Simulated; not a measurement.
Here is the system:

YAs:
```cif
data_AsY
_chemical_formula_sum 'Y1 As1'
_space_group_name_H-M_alt 'P 1'
_space_group_IT_number 1
_cell_length_a 4.11898
_cell_length_b 4.11898
_cell_length_c 4.11898
_cell_angle_alpha 60.000
_cell_angle_beta 60.000
_cell_angle_gamma 60.000
loop_
_space_group_symop_operation_xyz
  'x, y, z'
loop_
_atom_site_label
_atom_site_type_symbol
_atom_site_fract_x
_atom_site_fract_y
_atom_site_fract_z
_atom_site_occupancy
Y1 Y 0.00000 0.00000 0.00000 1
As1 As 0.50000 0.50000 0.50000 1
```

This is the PBE-relaxed structure.

Problem. All from PBE in a plane-wave PAW code, unless another level is named. Predict the electronic character.

Solution. metallic (no gap).

Problem. Predict the formation energy from the elements (no fitted shifts).

Solution. -1.57 eV/atom.

Problem. And the density of states at the Fermi level?

Solution. 0.10 states/eV per atom (mean over ±0.08 eV).

Space group Fm-3m (rock salt). The first step of the workflow began from a Materials Project structure, measured or hypothetical; the Crystallography Open Database files this formula in space group No. 225, but the cells were not matched. Its standing as an ambient phase is unchecked. The cell was relaxed with PBE under the symmetry of its start; whether a distortion lowers the energy is not shown. No spin polarisation was allowed. The references are the lowest solids computed at this level, not always the standard phases. Spin–orbit coupling is left out wherever it is not named.

Potentials: the earlier of the program's two PAW sets.
